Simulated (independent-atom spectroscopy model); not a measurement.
**Photoelectron survey of TbGa**

Material: TbGa, density 7.868 g/cm³ (from a cell in the Crystallography Open Database). Simulated without chemical shifts from Dirac-Slater cross sections, dipole angular factors and TPP-2M paths; analyser transmission is flat. The TPP-2M gap parameter is set to 0, which shortens the paths if the solid is an insulator. At this photon energy non-dipole terms are ignored and TPP-2M is extrapolated. Listed are full shells bound by more than 14 eV, with kinetic energy above 150 eV and area above 1 % of the strongest (a doublet is listed only if both partners pass the cuts on binding and kinetic energy, and then whole if its stronger partner passes 1 %); Auger lines and the 2s levels of N, O and F are left out, and shallow levels are bands in real solids.

Input settings:

```yaml
task: "xps"
elements: ["Tb", "Ga"]
counts: [1, 1]
density: 7.868   # g/cm^3
photon_energy: 2984.3   # eV
source_analyser_angle: 90   # deg
valence_electrons: 12
tpp_gap_parameter: 0.0   # eV
```

Conditions: photon energy 2984.3 eV, 90° between source and analyser.

| binding energy (eV) | assignment | relative intensity |
| --- | --- | --- |
| 18.7 | Ga 3d | 1.6 |
| 22.6 | Tb 5p3/2 | 3.3 |
| 28.7 | Tb 5p1/2 | 1.8 |
| 45.6 | Tb 5s | 2.0 |
| 100.0 | Ga 3p3/2 | 7.4 |
| 103.5 | Ga 3p1/2 | 3.9 |
| 150.5 | Tb 4d | 39.9 |
| 159.5 | Ga 3s | 6.7 |
| 284.1 | Tb 4p3/2 | 23.6 |
| 322.4 | Tb 4p1/2 | 12.0 |
| 396.0 | Tb 4s | 10.3 |
| 1116.4 | Ga 2p3/2 | 46.5 |
| 1143.2 | Ga 2p1/2 | 24.3 |
| 1241.1 | Tb 3d5/2 | 100.0 |
| 1276.9 | Tb 3d3/2 | 70.4 |
| 1299.0 | Ga 2s | 27.9 |
| 1611.0 | Tb 3p3/2 | 60.6 |
| 1768.0 | Tb 3p1/2 | 26.7 |
| 1968.0 | Tb 3s | 17.8 |

Problem. How do the shares of the listed intensity compare with the atomic fractions?

Solution. Tb: 75.7 % of the intensity, 50.0 % of the atoms; Ga: 24.3 % of the intensity, 50.0 % of the atoms. Subshell cross sections and mean free paths differ from peak to peak.
